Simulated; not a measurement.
ZrMo2:
```yaml
crystal:
  lattice:
    - [0.00000, 3.80554, 3.80554]
    - [3.80554, 0.00000, 3.80554]
    - [3.80554, 3.80554, 0.00000]
  atoms:
    - { symbol: Mo, position: [0.12500, 0.12500, 0.12500] }
    - { symbol: Mo, position: [0.62500, 0.12500, 0.12500] }
    - { symbol: Mo, position: [0.12500, 0.12500, 0.62500] }
    - { symbol: Mo, position: [0.12500, 0.62500, 0.12500] }
    - { symbol: Zr, position: [0.50000, 0.50000, 0.50000] }
    - { symbol: Zr, position: [0.75000, 0.75000, 0.75000] }
```

Relaxed with plane-wave PAW PBE. Indices refer to the conventional cell of Fd-3m, a = 7.6111 Å, b = 7.6111 Å, c = 7.6111 Å, α = 90.00°, β = 90.00°, γ = 90.00°.

### Question
Simulate the powder diffraction pattern (Mo Kα, λ = 0.71073 Å; lines above 1 %) up to 2θ = 45°.

### Answer
Simulated powder pattern, Mo Kα, λ = 0.71073 Å (kinematic, ideal powder, no thermal factors, no anomalous dispersion; the 30 strongest lines at most, above 1 %, up to 2θ = 45°):

| 2θ (°) | d (Å) | I/Imax (%) | hkl |
|---|---|---|---|
| 9.28 | 4.394 | 7.0 | (111) |
| 15.18 | 2.691 | 25 | (220) |
| 17.82 | 2.295 | 100 | (311) |
| 18.62 | 2.197 | 42 | (222) |
| 21.53 | 1.903 | 5.8 | (400) |
| 23.49 | 1.746 | 1.7 | (331) |
| 26.45 | 1.554 | 10 | (422) |
| 28.08 | 1.465 | 36 | (511)+(333) |
| 30.63 | 1.345 | 32 | (440) |
| 32.07 | 1.287 | 1.3 | (531) |
| 34.35 | 1.203 | 4.6 | (620) |
| 35.66 | 1.161 | 13 | (533) |
| 36.08 | 1.147 | 17 | (622) |
| 37.75 | 1.099 | 1.3 | (444) |
| 40.90 | 1.017 | 5.2 | (642) |
| 42.03 | 0.991 | 22 | (731)+(553) |
| 43.87 | 0.951 | 4.9 | (800) |

The workflow started from an entry of the Crystallography Open Database (COD). Its standing as an ambient phase is unchecked. The cell was relaxed with PBE under the symmetry of its start; its stability against distortions is not shown here. No spin polarisation was allowed.

Potentials: the later of the program's two PAW sets.
